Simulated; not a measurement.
Be$_{3}$Co in space group I4/mmm (No. 139; Be on 4d, Be on 2b, Co on 2a), plane-wave PAW r²SCAN, all energies at zero smearing, with the estimated change up to a 700 eV cutoff added, with one set of potentials and settings (totals compare only within such a set). Cell of 4 atoms (3 Be, 1 Co): -5412.463 eV.

```csv
element,reference phase,E (eV/atom)
Be,"P6_3/mmc, 2 atoms in the cell",-93.3347
Co,"Fm-3m, 1 atoms in the cell, spin-polarised",-5131.5584
```

Formation energy per atom, worked out: (-5412.463 − 3×(-93.3347) − 1×(-5131.5584))/4 = -0.225 eV/atom (-22 kJ per mol of atoms), at 0 K, without zero-point energy or fitted corrections.

The first step of the workflow began from a Materials Project structure, measured or hypothetical; the Crystallography Open Database copy checked does not list it. With Be and Co taken as one species the cell has the higher symmetry I4/mmm, so it may be an ordered model of a mixed-site phase. Whether it is the stable phase at ambient conditions was not checked. The r²SCAN relaxation kept the symmetry of its start; its stability against distortions is not shown here. The final state is ferromagnetic, chosen from 2 collinear starts compared on coarse meshes (ties went to the first, and starts can fall back to one state), not a proven ground state. Other orbital occupations within this spin state were not tried. The references are the lowest solids computed at this level, not always the standard phases.

Potentials: the later of the program's two PAW sets.
